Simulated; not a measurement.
A starting guess for InSb:

```xyz
4
Lattice="4.5813 0.0000 0.0000 -2.2907 3.9676 0.0000 0.0000 0.0000 7.4813" Properties=species:S:1:pos:R:3 pbc="T T T"
In     0.0000     2.6450     0.0000
Sb     0.0000     2.6450     2.8055
In     2.2907     1.3225     3.7407
Sb     2.2907     1.3225     6.5461
```

Question: What pressure does the unnamed program at the PBEsol level (PAW) find here?

Answer: 0.9 GPa.

Question: Cell and atoms are relaxed under the start's symmetry. What changes?

Answer: The volume grows by 2.1 % and the energy changes by -2 meV/atom; space group P6_3mc. Structure at the end of this first relaxation, on a coarse k-mesh:
```xyz
4
Lattice="4.6001 0.0000 0.0000 -2.3000 3.9838 0.0000 0.0000 0.0000 7.5745" Properties=species:S:1:pos:R:3 pbc="T T T"
In     0.0000     2.6558     0.0048
Sb     0.0000     2.6558     2.8356
In     2.3000     1.3279     3.7921
Sb     2.3000     1.3279     6.6228
```

The start of the workflow was typed in or built on a structure type; neither database checked (COD, Materials Project) lists it. It is not the phase usual at ambient conditions (space group No. 216). The cell was relaxed with PBEsol under the symmetry of its start; of distortions, only those at the zone centre were tested. Scalar-relativistic: spin–orbit coupling is off unless named, which matters more the heavier the elements.

Potentials: the earlier of the program's two PAW sets. The files were generated under PBE; for other functionals the program regenerates the frozen cores, and for LDA and PBEsol the local potential too.
